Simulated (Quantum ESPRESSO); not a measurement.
```
CELL_PARAMETERS angstrom
     -2.17192     2.17192     3.32680
      2.17192    -2.17192     3.32680
      2.17192     2.17192    -3.32680
ATOMIC_POSITIONS crystal
  B  0.25000 0.75000 0.50000
  P  0.00000 0.00000 0.00000
  O  0.26534 0.38482 0.39680
  O  0.61518 0.01198 0.88052
  O  0.98802 0.86854 0.60320
  O  0.13146 0.73466 0.11948
```
The cell comes from the Materials Project (a computed structure). It is BPO4 in I-4; whether this form has been observed was not checked. Stability against distortions was not tested. Forces on the atoms reach 0.52 eV/Å at this level.

A lattice sum over point charges, one formal value an element (B +3, P +5, O -2), with no Sternheimer factor, costs far less than a self-consistent run. Taken along the main axis of each site's self-consistent tensor, it gives:

```csv
site,"V along that axis, point charges (a.u.)"
P (atom 2),0.026
"O (atoms 3, 4, 5, 6)",0.476
```

Problem. How do the values of the PAW reconstruction of the field gradient on a scalar-relativistic PBE ground state (a modified build of Quantum ESPRESSO, JTH datasets) compare?

Solution. 
| site | Vzz, PAW (a.u.) | PAW over point charges |
|---|---|---|
| P | -0.046 | -1.8 |
| O | 1.247 | 2.6 |
Along that axis the sign differs on P.  Cores are frozen. Against all-electron runs on small test molecules, this scheme's |Vzz| missed by −2 to +6 % on O. P had no test against all-electron runs.
